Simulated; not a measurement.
# LaC2 (CaC2-type structure)

**The experiment.** The Crystallography Open Database holds a cell as deposited of tetragonal LaC2 (space group I4/mmm), temperature not stated (1958): a, c = 3.934, 6.572 Å, 16.95 Å³/atom.

The computed numbers are results of HSE06, scalar-relativistic (no spin polarisation) in a plane-wave PAW code at 420 eV, 8×8×8 k-mesh, Gaussian smearing of 0.05 eV. The datasets are the program's generated set soft_2.

```xyz
3
Lattice="-1.9680 1.9680 3.2728 1.9680 -1.9680 3.2728 1.9680 1.9680 -3.2728" Properties=species:S:1:pos:R:3 pbc="T T T"
La    0.0000    0.0000    0.0000
C     0.0000    0.0000    2.6317
C     0.0000    0.0000    3.9138
```

The start was a prototype's sites filled with these elements; the Crystallography Open Database holds the compound in this structure.

The cell above was scaled in volume, and shape and atoms were relaxed at each volume within its symmetry. Energies are counted from the cell above.


```json
{"V (Å³/atom)": "16.224", "ΔE (meV/atom)": "9.75", "P from the stress (GPa)": "4.53"}
{"V (Å³/atom)": "16.562", "ΔE (meV/atom)": "2.63", "P from the stress (GPa)": "2.28"}
{"V (Å³/atom)": "16.900", "ΔE (meV/atom)": "0.00", "P from the stress (GPa)": "0.26"}
{"V (Å³/atom)": "17.238", "ΔE (meV/atom)": "1.42", "P from the stress (GPa)": "-1.55"}
{"V (Å³/atom)": "17.576", "ΔE (meV/atom)": "6.43", "P from the stress (GPa)": "-3.15"}
```

**Question.** Do the energies and the pressures agree? Compare −ΔE/ΔV between neighbouring points (1 meV/Å³ = 0.1602 GPa) with the mean of their pressures.

**Answer.** 
```csv
interval (Å³/atom),−ΔE/ΔV (GPa),mean P (GPa)
16.22 to 16.56,3.4,3.4
16.56 to 16.90,1.2,1.3
16.90 to 17.24,-0.7,-0.6
17.24 to 17.58,-2.4,-2.3
```
They differ by 0.03 GPa at most.

**Question.** What do the two routes give for V0, B0 and B0′?

**Answer.** A third-order Birch–Murnaghan fit of the energies: V0 = 16.94 Å³/atom, B0 = 94 GPa, B0′ = 4.6. A polynomial of P in ln V, with B = −dP/d ln V at P = 0: V0 = 16.95 Å³/atom, B0 = 94 GPa, B0′ = 4.8.

B0·V0 = 94.2 GPa × 16.94 Å³ = 9.96 eV/atom sets the scale: near the minimum ΔE ≈ ½ B0 V0 x², with x = V/V0 − 1, and a pressure of 0.9 GPa squeezes the volume by about 1 %. At the ends of the curve: x = −4.3 % predicts 9.0 meV/atom and the run gives 9.7; x = +3.7 % predicts 6.9 meV/atom and the run gives 6.4. The lopsidedness is anharmonic: atoms resist being pushed together more than being pulled apart.

**Comparison.** The computed cell (3.936, 6.546 Å, 16.90 Å³/atom) differs from the database's by −0.3 % in volume, about −0.1 % in length. Agreement this close is partly luck: the calculation is for a static lattice, the crystal has zero-point motion and thermal expansion, roughly 0.8 to 2.0 % in volume at 300 K (room temperature assumed) by Grüneisen's rule, γ·3k_BT/(B0·V0) with γ of 1 to 2.5.

Spin–orbit coupling, which matters for such heavy elements, is left out. The cell is a metal with an odd number of electrons, and spin polarisation wasn't tried. Pressures of hybrids are less tightly converged. For a metal under a hybrid functional this mesh is coarse.

Wall times with 3 atoms in the input, where recorded: HSE06 fixed-volume relaxation (4 runs), 2.8 to 3 min each; HSE06 single point, 5.4 min. They ran on 4 threads of Arm Neoverse V2. Launch command: `dft run input.yaml --threads 4 --pin off --max-ram 8192MiB --backend cpu --events-out ev --progress --plain --runs-dir out`. This isn't a like-for-like benchmark. The hosts were shared with other jobs. The program was a development build.
